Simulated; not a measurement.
Values for one crystal, relaxed and computed with r²SCAN (plane waves, PAW); other levels are named.

```yaml
volume_per_atom: 9.13 Å³
band_gap: 7.35 eV (indirect)
zone_centre_stability: no imaginary mode at Γ
Vibrational entropy at 300 K: 10.9 J/(K·mol of atoms)
Poisson's ratio: 0.13
mechanical_stability: stable (all eigenvalues of C positive)
Elastic constants (relaxed ions, GPa): C11 = 173, C12 = 45.9, C13 = 11.0, C14 = -13.8, C33 = 58.6, C44 = 47.5
```

Question: Which of these materials gives this?
(A) SiO2, rutile
(B) CoO, nearly rock salt
(C) B2O3, P3_121 (B on 6c, O on 6c, O on 3a)
(D) La2Zr2O7, Fd-3m (La on 16c, Zr on 16d, O on 8a, O on 48f)

Answer: C, B2O3, P3_121 (B on 6c, O on 6c, O on 3a)

The workflow started from a Materials Project entry (that database holds measured and hypothetical structures alike); the Crystallography Open Database files this formula in space group No. 152, but the cells were not matched. Whether it is the stable phase at ambient conditions was not checked. The cell was relaxed with r²SCAN under the symmetry of its start.

Potentials: the earlier of the program's two PAW sets. The files were generated under PBE; for other functionals the program regenerates the frozen cores, and for LDA and PBEsol the local potential too.
